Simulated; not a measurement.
Here is the system:

Al$_{2}$ZnTe$_{4}$:
```xyz
7
Lattice="-3.0214 3.0214 5.9522 3.0214 -3.0214 5.9522 3.0214 3.0214 -5.9522" Properties=species:S:1:pos:R:3 pbc="T T T"
Al     3.0214     0.0000     2.9761
Al     0.0000     0.0000     5.9522
Zn     0.0000     0.0000     0.0000
Te    -1.4327     1.5641     4.3834
Te     1.5641     1.4327     7.5210
Te     4.4541     1.4573    -1.5688
Te     1.4573     1.5887     1.5688
```

This is the r²SCAN-relaxed structure.

### Question
All from plane-wave PAW r²SCAN, unless another level is named. Give the smallest direct gap on the standard path.

### Answer
2.18 eV.

### Question
What about the band gap?

### Answer
2.15 eV (indirect).

### Question
And the formation energy from the elements (no fitted shifts)?

### Answer
-0.58 eV/atom.

### Question
Next, the valence-band maximum?

### Answer
at Γ.

Space group I-4. The workflow started from a Materials Project entry (that database holds measured and hypothetical structures alike); the Crystallography Open Database files this formula in space group No. 82, but the cells were not matched. Whether it is the stable phase at ambient conditions was not checked. The r²SCAN relaxation kept the symmetry of its start; whether a distortion lowers the energy is not shown. The references are the lowest solids computed at this level, not always the standard phases. Scalar-relativistic: spin–orbit coupling is off unless named, which matters more the heavier the elements.

Potentials: the later of the program's two PAW sets.
